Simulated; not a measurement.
Consider the following.

KNbO3:
```
KNbO3
1.0
    3.98130     0.00000     0.00000
    0.00000     3.98130     0.00000
    0.00000     0.00000     3.98130
K Nb O
1 1 3
Direct
  0.00000   0.00000   0.00000
  0.50000   0.50000   0.50000
  0.00000   0.50000   0.50000
  0.50000   0.50000   0.00000
  0.50000   0.00000   0.50000
```

This is the HSE06-relaxed structure.

### Question
All from plane-wave PAW HSE06, unless another level is named. Give the band gap.

### Answer
2.85 eV (indirect).

### Question
And the gap with spin–orbit coupling?

### Answer
2.80 eV (at the special points and the edges found without it).

### Question
What about the smallest direct gap on the standard path?

### Answer
3.56 eV.

### Question
And the conduction-band minimum?

### Answer
at Γ.

### Question
And the valence-band maximum?

### Answer
at R.

Space group Pm-3m (cubic perovskite). This is a known high-temperature phase of the composition, computed here at zero pressure and temperature. Symmetry was held in the HSE06 relaxation; its stability against distortions is not shown here. The run is not spin-polarised. The hybrid was solved on a coarse mesh, the path and, where they were found, the r²SCAN edge points; its band edges are the extreme levels among these. Spin–orbit coupling is left out wherever it is not named.

Potentials: the later of the program's two PAW sets.
